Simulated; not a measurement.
The relaxed structure here is a generated cell of InP: the first start was made by placing the elements on the sites of a structure type, and the end was not matched to a known phase here, so it may be hypothetical. Known forms of InP include space group No. 216.

The end point of a relaxation of InP. Space group Fd-3m (No. 227), AFLOW prototype AB_cF16_227_a_b (B32, as in NaTl). The numbers are results of PBE (plane waves to 420 eV, PAW, scalar-relativistic), not measurements.

```xyz
4
Lattice="0.0000 3.4646 3.4646 3.4646 0.0000 3.4646 3.4646 3.4646 0.0000" Properties=species:S:1:pos:R:3 pbc="T T T"
In     5.1969     5.1969     5.1969
In     3.4646     3.4646     3.4646
P      0.0000     0.0000     0.0000
P      1.7323     1.7323     1.7323
```

```json
{
  "volume_per_atom": "20.79 Å³",
  "density": "5.82 g/cm³",
  "band_gap": "zero (metallic)",
  "Density of states at the Fermi level": "about 0.46 states/eV/atom (0.05 eV Fermi–Dirac broadening, 12×12×12 k-mesh)",
  "shortest_distances": "In–In 3.00 Å; In–P 3.00 Å; P–P 3.00 Å",
  "k-mesh": "12×12×12"
}
```

No spin polarisation in the result.

The run could not lose the symmetry of its start, so the end can be a saddle point.

All atoms sit on sites fixed by symmetry, so only the cell could relax.
